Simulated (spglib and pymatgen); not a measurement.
A powder of Y$_{2}$C(NO)$_{2}$ is trigonal.

Simulated powder pattern, Mo Kα, λ = 0.71073 Å (kinematic, ideal powder, no thermal factors, no anomalous dispersion; the 18 strongest lines at most, above 1 %, up to 2θ = 45°):

```csv
2θ (°),I/Imax (%)
4.99,47
9.98,16
12.74,12
13.69,100
15.00,18
16.21,36
19.72,26
22.16,38
23.82,29
24.35,10
26.13,17
26.86,22
27.57,8.8
28.27,8.6
32.75,11
34.52,14
37.82,15
39.90,11
```

Task: Index the lines and give the lattice centring and cell parameters.

Result: Centring P, a = b = 3.6990 Å, c = 8.1689 Å, α = β = 90.00°, γ = 120.00°. Lines: 4.99° (0001), 9.98° (0002), 12.74° (1 0 -1 0), 13.69° (1 0 -1 1)+(0 1 -1 1), 15.00° (0003), 16.21° (0 1 -1 2)+(1 0 -1 2), 19.72° (1 0 -1 3)+(0 1 -1 3), 22.16° (1 1 -2 0), 23.82° (1 0 -1 4)+(0 1 -1 4), 24.35° (1 1 -2 2), 26.13° (0 2 -2 1)+(2 0 -2 1), 26.86° (1 1 -2 3), 27.57° (2 0 -2 2)+(0 2 -2 2), 28.27° (0 1 -1 5)+(1 0 -1 5), 32.75° (0 2 -2 4)+(2 0 -2 4), 34.52° (2 1 -3 1)+(1 2 -3 1), 37.82° (1 1 -2 6)+(1 0 -1 7), 39.90° (2 1 -3 4)+(1 2 -3 4). The structure behind the pattern has space group P-3m1 (No. 164); the lines alone need not fix it.

The structure is the DFT-relaxed one (GGA, GGA+U or r2SCAN) of Materials Project entry mp-546864. Worked out with spglib and pymatgen to 0.01 Å.
